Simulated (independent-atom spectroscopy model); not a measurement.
Calculated: angle-resolved photoelectron peak ratio of a uniform film on a substrate, with effective attenuation lengths from TPP-2M inelastic mean free paths (nominal band gaps) corrected for elastic scattering by the single-scattering albedo, Dirac-Hartree-Slater cross sections, magic-angle geometry in the dipole approximation. Angles are from the surface normal. Film GaP (3.92 g/cm³) on GaAs (5.32 g/cm³), photon energy 1486.7 eV, peaks P 2s (film) and As 3p3/2 (substrate).

Attenuation lengths: 2.43 nm for the film peak in the film, 2.50 nm for the substrate peak in the film and 2.33 nm in the substrate.

**Question.** The model is R = R∞·[1 − exp(−d/(L_f cos θ))]/exp(−d/(L_s cos θ)), with L_f and L_s the lengths of the film and substrate peaks in the film, and R∞ = 0.4871 the ratio of the two bulk signals. How thick is the film?

| emission angle (°) | film/substrate ratio |
| --- | --- |
| 0 | 0.446 |
| 10 | 0.455 |
| 20 | 0.485 |
| 30 | 0.543 |
| 40 | 0.648 |
| 45 | 0.729 |
| 50 | 0.845 |
| 55 | 1.01 |

**Answer.** d = 1.6 nm. At normal emission 1 − exp(−d/L_f) = 0.483 and exp(−d/L_s) = 0.528, which gives R ≈ 0.446.
